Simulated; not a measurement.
# Fields on a plane of Ag2S (space group Cmcm)

```xyz
6
Lattice="2.3272 -3.4645 0.0000 2.3272 3.4645 0.0000 0.0000 0.0000 7.2077" Properties=species:S:1:pos:R:3 pbc="T T T"
Ag     2.3272     0.0000     3.6039
Ag     2.3272     2.7208     1.8019
Ag     2.3272    -2.7208     5.4058
Ag     2.3272     0.0000     0.0000
S      2.3272     1.5739     5.4058
S      2.3272    -1.5739     1.8019
```

The slice is a (110) plane (indices of the conventional cell) through the point (0.273, 0.727, 0.750) (fractional), spanned by u = [100] and v = [001] in vectors of this cell: u (4.17 Å) and v (7.21 Å, at 90° to u). It covers one period; positions are fractions (u, v).

Atoms on it: S at (0.00, 0.00). Other atoms lie within 1 Å of the plane.

Computed with PBEsol (plane waves to 420 eV, PAW, scalar-relativistic). k mesh 9×9×5. Inside the PAW spheres the values are not all-electron values, and peaks at nuclei hang on which shells count as valence. Ag2S was relaxed with its symmetry unable to fall. The relaxation of Ag2S began in Cm and ended in this group. This structure of Ag2S comes from the Materials Project and wasn't matched to a measured cell, so whether it has been observed is unchecked; the measured ambient cells at hand have space group No. 14.

```
v \ u  0.00  0.17  0.33  0.50  0.67  0.83
-----  ----  ----  ----  ----  ----  ----
0.90      x  <0.0   4.8   6.3   7.3  <0.0
0.80    6.5   1.0     x   3.6   7.7   7.9
0.70    6.9   1.4     x   3.5   6.8   7.2
0.60    5.2   6.6   5.7   5.5  <0.0     x
0.50    2.1   7.6   7.7   4.5     x     x
0.40    5.2   6.6   5.7   5.5  <0.0     x
0.30    6.9   1.4     x   3.5   6.8   7.2
0.20    6.5   1.0     x   3.6   7.7   7.9
0.10      x  <0.0   4.8   6.3   7.3  <0.0
0.00      x     x   5.5   6.3   6.3     x
```

Values: electrostatic potential energy of an electron, from the cell's mean, in eV. Points within 1 Å of a nucleus are blanked (x), as the pseudised field means little there. Values under 0 eV are set to 0. The zero, the cell's mean, hangs on the PAW cores.

```
|788765555688|
|887666555677|
|777766555566|
|667777654455|
|567887654444|
|556777655555|
|556666656665|
|555555567776|
|655455678997|
|654445679998|
|655455678997|
|555555567776|
|556666656665|
|556777655555|
|567887654444|
|667777654455|
|777766555566|
|887666555677|
|788765555688|
|078765556787|
```
Scale: ten equal steps from -3.00 (start of '0') to 0.67 (end of '9'), in the order '0123456789'. Values: log₁₀ of the valence density in e/Å³. The map has 12 points along u (one character each, u = 0 at the left) and 20 along v (v = 0 in the bottom row). The scale is logarithmic, as a density can span decades between atoms and voids; values under 0.001 e/Å³ are set to 0.001.
